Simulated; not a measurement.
**Li4RhC4: reading a single point**

```
Li C Rh
1.0
     0.00000    0.00000    4.13070
     3.18264   -3.18264    2.06535
     3.18264    3.18264   -2.06535
Li C Rh
4 4 1
Direct
  0.21100 0.18400 0.60600
  0.39500 0.39400 0.18400
  0.78900 0.81600 0.39400
  0.60500 0.60600 0.81600
  0.29200 0.77400 0.35800
  0.06600 0.64200 0.77400
  0.70800 0.22600 0.64200
  0.93400 0.35800 0.22600
  0.00000 0.00000 0.00000
```

The numbers come from plane-wave PAW DFT: PBE, no spin polarisation, 420 eV, 7×7×7 Γ-centred k points, fermi-dirac occupations (width 0.1 eV). Nothing was relaxed.

- Electronic structure: It is a metal, with about 5.2 states/eV a cell as the mean within 0.25 eV of the Fermi level, mostly C p (80 %) and Rh d (13 %).
- Formation energy: 1.36 eV an atom against the elements' usual phases (free molecules for gases, crystals otherwise, with no correction for O₂ or N₂), so at this geometry it isn't bound against them. Relaxing would lower it.
- Forces: The largest is on C5 (and as large on other atoms): 1.52 eV/Å, components (1.18, 0.96, 0.00). It makes 120° with the line to a nearest neighbour, Li2 at 1.88 Å.
- Stress: The pressure is 17.4 GPa (compression positive), so with the atoms held at these fractions the cell would first expand; the forces are large, so a full relaxation may end otherwise. The principal stresses 12.2, 20.0, 20.0 GPa differ, so its shape would change too.

Origin: a known structure type with other elements, at an estimated volume, so it need not be a known compound. Caveats: many states at the Fermi level without spin polarisation, so a magnetic state may lie lower; atoms or cell far from equilibrium.

The run behind this (9 atoms in its input) took 72 s on one thread (processor not recorded). The program was a development build.
